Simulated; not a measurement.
Convergence of ZrZn

```xyz
2
Lattice="3.3233 0.0000 0.0000 0.0000 3.3233 0.0000 0.0000 0.0000 3.3233" Properties=species:S:1:pos:R:3 pbc="T T T"
Zr    1.6616    1.6616    1.6616
Zn    0.0000    0.0000    0.0000
```

Atoms are numbered in the order listed.

The conventional cell has a = 3.323 Å, b = 3.323 Å, c = 3.323 Å, α = 90.00°, β = 90.00°, γ = 90.00°. Zr (atom 1) has 8 Zn at 2.88 Å as nearest neighbours. Around Zn (atom 2) lie 8 Zr at 2.88 Å.

The cell is the one relaxed in the Materials Project (mp-570276), not relaxed further here; entries there can be hypothetical.

Theory: DFT, LDA, PAW with the program's default frozen-core files, scalar-relativistic.

Numerical set-up: a Γ-centred 10×10×10 k mesh, Fermi–Dirac smearing of 0.05 eV, cutoff 420 eV, no spin polarisation; the PAW files were made with PBE, and the program remakes their frozen cores for this functional. One setting is then changed at a time.

P includes the program's estimate of the Pulay (finite-basis) term, listed apart; without it the pressure would be far more sensitive to the cutoff.

```
PAW cutoff (eV)  free energy less the base's (meV/atom)  P (GPa)  Pulay term in P (GPa)
     420 (base)                                     0.0    -6.53                   0.03
            150                                   18702   -25.64                 495.40
            200                                    4023    -3.86                 151.41
            250                                     660    -5.72                  38.30
            300                                    76.8    -6.43                   6.32
            500                                    -0.4    -6.53                   0.00
```

Run times: 6 timed runs behind this (inputs of 2 atoms) needed 3.5 to 13 s of wall time each (median 4 s), on one thread of Intel Xeon Platinum 8259CL (Skylake/Cascade Lake), where recorded. Launch command: `dft run input.yaml --threads 1 --pin off --max-ram 2048MiB --backend cpu --events-out ev --progress --plain --runs-dir out`. Some hosts were shared, and the program was a development build.
